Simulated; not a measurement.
Relaxed-ion elastic tensor of Ce (fcc (Cu type), Fm-3m) in GPa (Voigt order), DFT-LDA with PAW potentials; density 10.07 g/cm³, 23.09 Å³ per atom.

```
76.1  45.6  45.6   0.0   0.0   0.0
45.6  76.1  45.6   0.0   0.0   0.0
45.6  45.6  76.1   0.0   0.0   0.0
 0.0   0.0   0.0  65.4   0.0   0.0
 0.0   0.0   0.0   0.0  65.4   0.0
 0.0   0.0   0.0   0.0   0.0  65.4
```

Is the crystal mechanically stable?

Yes: the smallest eigenvalue of C is 30.5 GPa.

Work out the Voigt, Reuss and Hill averages.

K_V = 55.7, K_R = 55.7, K_H = 55.7; G_V = 45.3, G_R = 28.3, G_H = 36.8 GPa.

Give Young's modulus, Poisson's ratio, Pugh's ratio and the universal anisotropy index.

E = 9KG/(3K + G) = 90.5 GPa; ν = 0.23; K/G = 1.51 (brittle by the Pugh limit of 1.75); A_U = 5G_V/G_R + K_V/K_R − 6 = 3.02.

Estimate the sound speeds and the Debye temperature.

v_l = √((K + 4G/3)/ρ) = 3230 m/s, v_t = √(G/ρ) = 1910 m/s, mean 2120 m/s; Θ = (h/k)(3n/4πV)^(1/3) v_m = 221 K.

Give the Zener ratio and Young's modulus along [100], [110] and [111].

A = 2C44/(C11 − C12) = 4.28; 1/E = S11 − 2(S11 − S12 − S44/2)Γ with Γ = 0, 1/4, 1/3 gives 42.0, 88.7, 141 GPa.

The LDA relaxation kept the symmetry of its start. The workflow began spin-polarised and lost its moments. The volume lies over 15 % below that of the usual cell of this phase: another minimum, or an error of the functional. The 4f shell is in the valence. No Hubbard U is applied. As this level gives no gap, shear constants depend on the k-mesh and smearing (Fermi–Dirac, 0.1 eV here). Scalar-relativistic: spin–orbit coupling is off unless named, which matters more the heavier the elements.

Potentials: the later of the program's two PAW sets.
